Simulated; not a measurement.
LaCl₃:
```yaml
crystal:
  lattice:
    - [7.31530, 0.00000, 0.00000]
    - [-3.65765, 6.33524, 0.00000]
    - [0.00000, 0.00000, 4.27822]
  atoms:
    - { symbol: La, position: [0.66667, 0.33333, 0.75000] }
    - { symbol: La, position: [0.33333, 0.66667, 0.25000] }
    - { symbol: Cl, position: [0.61473, 0.70024, 0.75000] }
    - { symbol: Cl, position: [0.38527, 0.29976, 0.25000] }
    - { symbol: Cl, position: [0.91448, 0.61473, 0.25000] }
    - { symbol: Cl, position: [0.08552, 0.38527, 0.75000] }
    - { symbol: Cl, position: [0.29976, 0.91448, 0.75000] }
    - { symbol: Cl, position: [0.70024, 0.08552, 0.25000] }
```

Relaxed with LDA.

Task: Give the optical modes at the zone centre with their infrared and Raman activity from DFPT, DFT-LDA with PAW potentials.

Result: Transverse frequencies, without the LO–TO term; a row sums one degenerate level.

```
ω (cm⁻¹)  degeneracy  IR ((D/Å)²/amu)  Raman (Å⁴/amu)  activity  symmetry
--------  ----------  ---------------  --------------  --------  --------
87                 1             0.00               0    silent        Bg
106                2             0.00             3.6     Raman       E2g
127                1             0.00               0    silent        Bu
166                1            15.60               0        IR        Au
169                2             0.00               0    silent       E2u
175                2            17.04               0        IR       E1u
179                1             0.00              15     Raman        Ag
179                2             0.00             3.5     Raman       E2g
186                2             0.00              27     Raman       E1g
197                2             6.79               0        IR       E1u
208                1             0.00              47     Raman        Ag
216                2             0.00              32     Raman       E2g
218                1             0.00               0    silent        Bg
260                1             0.00               0    silent        Bu
```

Task: How high does the top mode go among those that the LO–TO term moves?

Result: 256 cm⁻¹ for q along x, 256 cm⁻¹ for q along y, 258 cm⁻¹ for q along z.

Space group P6_3/m. The first step of the workflow began from a Materials Project structure, measured or hypothetical; the Crystallography Open Database copy checked does not list it. Its standing as an ambient phase is unchecked. The LDA relaxation kept the symmetry of its start; its stability against distortions is not shown here. Scalar-relativistic: spin–orbit coupling is off unless named, which matters more the heavier the elements.

Potentials: the later of the program's two PAW sets.
